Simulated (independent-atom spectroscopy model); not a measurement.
# X-ray reflectivity of Al / InP

Simulated: specular X-ray reflectivity by Parratt recursion with Névot-Croce roughness and Henke factors; no beam divergence or background; θ is the grazing angle of incidence, not 2θ. Photon energy 10000 eV; layers from the top.

```
layer  density (g/cm³)  thickness (nm)  roughness of its top (nm)
   Al             2.49            2.07                        0.1
  InP             4.81       substrate                       0.25
```

```tsv
θ (°)	log₁₀ R
0.1	-0.02
0.15	-0.03
0.2	-0.06
0.25	-0.52
0.3	-1.25
0.35	-1.71
0.4	-2.07
0.45	-2.38
0.5	-2.68
0.55	-2.96
0.6	-3.24
0.65	-3.53
0.7	-3.83
0.75	-4.15
0.8	-4.51
0.85	-4.87
0.9	-5.12
0.95	-5.09
1	-4.94
1.05	-4.80
1.1	-4.69
1.15	-4.62
1.2	-4.57
1.25	-4.53
1.3	-4.52
1.35	-4.51
1.4	-4.52
1.45	-4.54
1.5	-4.56
1.55	-4.59
1.6	-4.62
1.65	-4.67
1.7	-4.71
1.75	-4.77
1.8	-4.83
1.85	-4.89
1.9	-4.96
1.95	-5.04
2	-5.12
2.05	-5.21
```

The reflectivity stays below one half from 0.25° on. Away from its ends the grid shows 1 minimum deeper than 0.02 in log₁₀ R, and log₁₀ R is -5.2 at 2.05°.
